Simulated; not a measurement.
# PaMn (NaTl-type structure)

Computed with an electronic-structure code (plane waves, PAW, 420 eV cutoff): PBEsol, scalar-relativistic, collinear spin, Γ-centred 8×8×8 mesh, 0.05 eV Gaussian smearing. The datasets are the program's generated set soft_2.

```
CELL_PARAMETERS angstrom
0.00000 3.29432 3.29432
3.29432 0.00000 3.29432
3.29432 3.29432 0.00000
ATOMIC_POSITIONS crystal
Pa 0.75000 0.75000 0.75000
Pa 0.50000 0.50000 0.50000
Mn 0.00000 0.00000 0.00000
Mn 0.25000 0.25000 0.25000
```

This is a trial structure made by placing the elements on a prototype's sites, so it needn't be the stable form.

Magnetic state: ferrimagnetic, site spin moments Pa -0.40; Mn 2.44 μB.

The pressure at this geometry is -7.2 GPa.

Which orbitals carry the states at the Fermi level, and how many states are there?

Within 0.1 eV of it: Pa 5f 39 %, Mn 3d 37 %, Pa 6d 21 % (shares among the projected shells; no valence p shell of Pa is among them; no valence p shell of Mn is among them). The Fermi level sits on a steep edge: the density of states is 4.9, 3.7 and 2.7 states/eV per cell at −0.1, 0 and +0.1 eV.

Density of states (tetrahedra, averaged over 0.4 eV; states/eV per cell of 4 atoms; energy in eV from the Fermi level; projections on Löwdin-orthogonalised atomic orbitals, summed over sites):

| E | total | Pa 5f down | Pa 5f up | Mn 3d up | Mn 3d down | Pa 6d down |
| --- | --- | --- | --- | --- | --- | --- |
| -5.65 | 0.0 | 0.0 | 0.0 | 0.0 | 0.0 | 0.0 |
| -5.25 | 0.1 | 0.0 | 0.0 | 0.0 | 0.0 | 0.0 |
| -4.85 | 0.2 | 0.0 | 0.0 | 0.0 | 0.0 | 0.0 |
| -4.45 | 0.3 | 0.0 | 0.0 | 0.0 | 0.0 | 0.0 |
| -4.05 | 1.3 | 0.0 | 0.0 | 0.2 | 0.0 | 0.0 |
| -3.65 | 4.6 | 0.1 | 0.1 | 0.8 | 0.1 | 1.0 |
| -3.25 | 3.4 | 0.1 | 0.1 | 0.5 | 0.2 | 1.4 |
| -2.85 | 3.0 | 0.1 | 0.1 | 1.0 | 0.3 | 0.8 |
| -2.45 | 4.7 | 0.1 | 0.3 | 2.8 | 0.2 | 0.5 |
| -2.05 | 7.0 | 0.2 | 0.4 | 4.2 | 0.3 | 0.8 |
| -1.65 | 5.9 | 0.2 | 0.3 | 2.5 | 0.6 | 0.8 |
| -1.25 | 7.4 | 0.6 | 0.4 | 3.3 | 0.9 | 0.9 |
| -0.85 | 10.8 | 1.9 | 0.6 | 3.6 | 2.4 | 1.0 |
| -0.45 | 8.0 | 1.3 | 0.9 | 1.6 | 1.9 | 0.9 |
| -0.05 | 4.6 | 1.3 | 0.5 | 0.2 | 1.5 | 0.6 |
| 0.35 | 3.7 | 1.9 | 0.0 | 0.0 | 1.3 | 0.4 |
| 0.75 | 11.5 | 3.1 | 4.7 | 0.6 | 1.8 | 0.3 |
| 1.15 | 8.2 | 2.1 | 2.5 | 0.6 | 2.1 | 0.1 |
| 1.55 | 8.4 | 1.9 | 3.0 | 0.6 | 1.8 | 0.2 |
| 1.95 | 10.4 | 3.5 | 3.2 | 0.5 | 1.9 | 0.3 |
| 2.35 | 12.7 | 4.5 | 4.7 | 0.5 | 1.9 | 0.3 |
| 2.75 | 15.0 | 5.8 | 6.1 | 0.4 | 1.4 | 0.3 |
| 3.15 | 6.6 | 2.7 | 2.0 | 0.1 | 0.8 | 0.4 |
| 3.55 | 5.1 | 0.8 | 1.7 | 0.3 | 0.3 | 0.4 |
| 3.95 | 5.3 | 0.6 | 0.9 | 0.3 | 0.8 | 1.0 |
| 4.35 | 4.6 | 0.5 | 0.5 | 0.1 | 0.8 | 1.2 |
| 4.75 | 3.8 | 0.3 | 0.3 | 0.1 | 0.5 | 1.1 |
| 5.15 | 3.1 | 0.2 | 0.2 | 0.1 | 0.3 | 1.0 |
| 5.55 | 1.7 | 0.1 | 0.1 | 0.0 | 0.1 | 0.5 |
| 5.95 | 2.0 | 0.1 | 0.2 | 0.0 | 0.1 | 0.6 |

Spin–orbit coupling, which matters for such heavy elements, is left out. The run wasn't fully tested for a lower electronic state. Site moments are of spin, integrated over atomic spheres. The antiparallel order was set by the start and isn't a prediction.

Time and hardware: the run behind this (4 atoms in its input, 2 SCF iterations) took 18 s on 4 threads (processor not recorded). The program was a development build.
